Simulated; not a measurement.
NbP (CsCl type), relaxed with PBEsol (plane waves, PAW): a = 3.0786 Å, b = 3.0786 Å, c = 3.0786 Å, α = 90.00°, β = 90.00°, γ = 90.00°.

ΔH_f (eV/atom): -0.77
B₀ by P(V) fit (GPa): 207
K_Hill (GPa): 209
G_Hill (GPa): 130
Θ_D (K): 580

**Question.** The same phase is relaxed and computed with r²SCAN in the same code. What are the cell and these values now?

**Answer.** a = 3.108 Å, b = 3.108 Å, c = 3.108 Å, α = 90.00°, β = 90.00°, γ = 90.00°.

- ΔH_f (eV/atom): -0.68
- B₀ by P(V) fit (GPa): 195
- K_Hill (GPa): 196
- G_Hill (GPa): 129
- Θ_D (K): 580

Constructed cells (a structure type filled with these elements, in neither database checked): NbP, CsCl type. All cells were relaxed under the symmetry of their starts (and spin orders); stability against distortions was not tested throughout. Rows with no word on spin ran without spin polarisation. Scalar-relativistic: spin–orbit coupling is off unless named, which matters more the heavier the elements.

Potentials: the earlier of the program's two PAW sets. The files were generated under PBE; for other functionals the program regenerates the frozen cores, and for LDA and PBEsol the local potential too.

The program is a plane-wave DFT code.

Formation energies count from the lowest solids of the elements computed at the same level, not from gases.
